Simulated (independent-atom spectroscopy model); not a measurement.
Calculated for a thin film: kinematic factor at the mean atomic weight, Rutherford cross section in the laboratory frame with L'Ecuyer screening, area = atoms × cross section. Energy loss, isotope splitting and nuclear resonances are left out, resolution is ideal, and atoms about as light as the ion give no peak. Conditions: 1 MeV ⁴He ions, scattering angle 170°.

Q: Which composition gives this spectrum?

```
energy (keV)  relative intensity
         362                20.7
         597                22.8
         779                21.8
         854               100.0
```

In this model the signal per atom, relative to the largest, is 0.0296 for the peak at 362, 0.114 for the peak at 597, 0.435 for the peak at 779, 1.00 for the peak at 854.

A. CuP₄Ru₂O₁₄
B. Cu₂P₄RuO₁₂
C. Cu₂P₄Ru₂O₁₅
D. Cu₂P₄Ru₂O₁₃

A: A. Assignments: 362 O, 597 P, 779 Cu, 854 Ru. Intensity over signal per atom gives O 20.7/0.0296 ≈ 700, P 22.8/0.114 ≈ 200, Cu 21.8/0.435 ≈ 50, Ru 100.0/1.00 ≈ 100, in the ratio 14 : 4 : 1 : 2.
